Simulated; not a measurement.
Starting cell, SiO₂ (space group P6_322):

```xyz
12
Lattice="5.0119 0.0000 0.0000 -2.5059 4.3404 0.0000 0.0000 0.0000 8.5397" Properties=species:S:1:pos:R:3 pbc="T T T"
Si     2.5059     1.4468     8.0020
Si     0.0000     2.8936     3.7322
Si     2.5059     1.4468     4.8075
Si     0.0000     2.8936     0.5377
O      3.9809     1.7857     0.0000
O      2.9499     0.0000     4.2698
O      1.4749     2.5547     0.0000
O     -1.4749     2.5547     4.2698
O      2.0620     0.0000     0.0000
O      1.0310     1.7857     4.2698
O      2.5059     1.4468     6.4048
O      0.0000     2.8936     2.1349
```

The atoms are displaced by Q × the pattern below (from a DFPT mode at Γ, largest move 1; Q in Å), at fixed cell.

```json
[
 {"atom": "Si1", "x": "0.000", "y": "0.000", "z": "0.976"},
 {"atom": "Si2", "x": "0.000", "y": "0.000", "z": "-0.976"},
 {"atom": "Si3", "x": "0.000", "y": "0.000", "z": "0.976"},
 {"atom": "Si4", "x": "0.000", "y": "0.000", "z": "-0.976"},
 {"atom": "O5", "x": "-0.287", "y": "0.498", "z": "0.000"},
 {"atom": "O6", "x": "0.575", "y": "0.000", "z": "0.000"},
 {"atom": "O7", "x": "-0.287", "y": "-0.498", "z": "0.000"},
 {"atom": "O8", "x": "-0.287", "y": "0.498", "z": "0.000"},
 {"atom": "O9", "x": "0.575", "y": "0.000", "z": "0.000"},
 {"atom": "O10", "x": "-0.287", "y": "-0.498", "z": "0.000"},
 {"atom": "O11", "x": "0.000", "y": "0.000", "z": "1.000"},
 {"atom": "O12", "x": "0.000", "y": "0.000", "z": "-1.000"}
]
```

The numbers are results of LDA (plane waves to 420 eV, PAW, scalar-relativistic), not measurements. k mesh 6×6×3 (Γ-centred), Fermi-Dirac smearing 0.05 eV. The energy includes the smearing's −TS. SiO2 was relaxed with its symmetry unable to fall. This structure of SiO2 comes from the Materials Project and wasn't matched to a measured cell, so whether it has been observed is unchecked; the measured ambient cells at hand have space group No. 92 or 136 or 152 or 180. ΔE is measured from the undisplaced structure.

```csv
Q (Å),ΔE (meV/cell)
-0.1000,withheld
-0.0833,487
-0.0667,312
-0.0500,176
-0.0333,78
-0.0167,20
0.0000,0
0.0167,20
0.0333,78
0.0500,176
0.0667,312
0.0833,487
0.1000,withheld
```

### Question
Fit an even polynomial form (powers 2, 4) to the given rows and predict ΔE at Q = -0.1000.

### Answer
Least squares on the 11 given rows: ΔE = (70330)·Q² + (-23310)·Q⁴, in meV/cell with Q in Å; root-mean-square residual 0.3 meV/cell. At -0.1000 the fit gives 701 meV/cell; the calculation gives 699 meV/cell, so the extrapolation is off by 2 (+0.3 %). The quadratic term alone would give 703 meV/cell.

(A displaced cell: forces are minus the slopes of the energy, force constants its curvatures, and phonons follow from these.)
